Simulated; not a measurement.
The relaxed structure here is a generated cell of Bi2Te3: the first start was made by a random draw of sites in a space group, and the end was not matched to a known phase here, so it may be hypothetical. Known forms of Bi2Te3 include space group No. 166.

The end point of a relaxation of Bi₂Te₃. Space group P4₂nm (No. 102). All values below come from PBEsol (plane waves to 420 eV, PAW, scalar-relativistic).

```cif
data_Bi4Te6
_chemical_formula_sum 'Bi4 Te6'
_space_group_name_H-M_alt 'P 1'
_space_group_IT_number 1
_cell_length_a 6.54851
_cell_length_b 6.54851
_cell_length_c 8.21642
_cell_angle_alpha 90.000
_cell_angle_beta 90.000
_cell_angle_gamma 90.000
loop_
_space_group_symop_operation_xyz
  'x, y, z'
loop_
_atom_site_label
_atom_site_type_symbol
_atom_site_fract_x
_atom_site_fract_y
_atom_site_fract_z
_atom_site_occupancy
Bi1 Bi 0.31075 0.31075 0.66900 1
Bi2 Bi 0.68925 0.68925 0.66900 1
Bi3 Bi 0.18925 0.81075 0.16900 1
Bi4 Bi 0.81075 0.18925 0.16900 1
Te1 Te 0.00000 0.50000 0.39856 1
Te2 Te 0.00000 0.50000 0.89856 1
Te3 Te 0.50000 0.00000 0.89856 1
Te4 Te 0.50000 0.00000 0.39856 1
Te5 Te 0.00000 0.00000 0.54754 1
Te6 Te 0.50000 0.50000 0.04754 1
```

| Property | Value |
|---|---|
| Volume per atom | 35.23 Å³ |
| Band gap | no gap (metallic) |
| Density of states at the Fermi level | about 0.23 states/eV/atom (0.05 eV Fermi–Dirac broadening, 7×7×6 k-mesh) |
| Shortest distances | Bi–Te 3.04 Å; Te–Te 3.50 Å; Bi–Bi 3.51 Å |
| k-mesh | 7×7×6 |

Band energies at high-symmetry points (eV from the Fermi level; labels of this space group; no spin-orbit coupling), from −5 eV up to 4.7 eV:

```json
[
 {"point": "Γ", "energies": "-4.85 -4.82 -4.82 -3.73 -3.73 -3.50 -2.93 -2.93 -2.72 -2.51 -2.15 -1.87 -1.87 -1.57 -1.57 -1.21 -0.95 -0.13 0.67 0.67 0.74 1.20 1.58 2.07 2.07 3.04 3.04 3.47 3.71 3.71 4.55"},
 {"point": "X", "energies": "-4.86 -4.86 -4.44 -4.44 -3.42 -3.42 -3.34 -3.34 -2.37 -2.37 -1.86 -1.86 -1.23 -1.23 -1.05 -1.05 -0.70 -0.70 1.11 1.11 1.28 1.28 1.78 1.78 2.29 2.29 2.79 2.79 2.86 2.86"},
 {"point": "M", "energies": "-4.59 -4.59 -3.96 -3.96 -3.10 -3.10 -2.91 -2.91 -2.66 -2.66 -1.68 -1.68 -1.29 -1.29 -1.24 -1.24 -1.12 -1.12 0.61 0.61 1.40 1.40 1.67 1.67 1.97 1.97 2.08 2.08 2.84 2.84 4.32 4.32"},
 {"point": "Z", "energies": "-4.91 -4.91 -3.75 -3.75 -3.48 -3.48 -3.41 -3.41 -2.93 -2.93 -1.79 -1.79 -1.70 -1.70 -0.80 -0.80 -0.52 -0.52 0.01 0.01 0.51 0.51 1.42 1.42 2.96 2.96 3.51 3.51 3.92 3.92 4.12 4.12"},
 {"point": "R", "energies": "-4.69 -4.69 -4.23 -4.23 -3.73 -3.73 -3.19 -3.19 -2.76 -2.76 -2.06 -2.06 -1.35 -1.35 -0.86 -0.86 -0.55 -0.55 1.28 1.28 1.55 1.55 1.79 1.79 2.15 2.15 2.37 2.37 2.93 2.93"},
 {"point": "A", "energies": "-4.42 -4.29 -4.29 -3.95 -3.68 -3.12 -2.94 -2.87 -2.87 -2.61 -1.78 -1.78 -1.65 -1.62 -1.36 -0.97 -0.97 -0.74 -0.50 0.86 0.86 1.43 2.11 2.17 2.30 2.49 2.79 2.79 3.39 3.39"}
]
```

No spin polarisation in the result.

The run could not lose the symmetry of its start: the end is stationary, and may be a saddle point rather than a minimum.
